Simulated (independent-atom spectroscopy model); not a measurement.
# LaFeSi: X-ray fluorescence

Material: LaFeSi, density 5.909 g/cm³ (from a DFT-relaxed cell). Calculated with the Sherman equation for a thick sample under monochromatic light: primary fluorescence only, ideal detector. Only a fixed set of main lines is modelled (Kα, Kβ; from Sc Lℓ, Lη, Lα, Lβ1-4,6,15, Lγ1-3; from Gd Mα and Mβ, which are rough), and Siegbahn partners within 80 eV are merged at their weighted mean. Lines under 1 keV or 0.3 % are left out.

Conditions: 40 keV photons, incidence 30°, take-off 60° from the surface.

| energy (keV) | assignment | relative intensity | depth (μm) |
| --- | --- | --- | --- |
| 4.649 | La Lα1,2 | 1.5 | 4.8 |
| 5.042 | La Lβ1 | 0.92 | 5.8 |
| 5.384 | La Lβ2,15 | 0.33 | 6.8 |
| 6.400 | Fe Kα1,2 | 0.31 | 3.3 |
| 33.034 | La Kα2 | 54.1 | 40 |
| 33.442 | La Kα1 | 100.0 | 41 |
| 37.720 | La Kβ3 | 10.6 | 43 |
| 37.801 | La Kβ1 | 20.6 | 43 |
| 38.728 | La Kβ2 | 6.8 | 43 |

The depth is the 1/e sampling depth of each line in this geometry.

Task: How do the shares of the listed intensity compare with the atomic fractions?

Result: La: 99.8 % of the intensity, 33.3 % of the atoms; Fe: 0.2 % of the intensity, 33.3 % of the atoms. Excitation, fluorescence yield and absorption in the matrix differ from line to line. No peak is listed for Si (not excited, outside the range or under the cut).
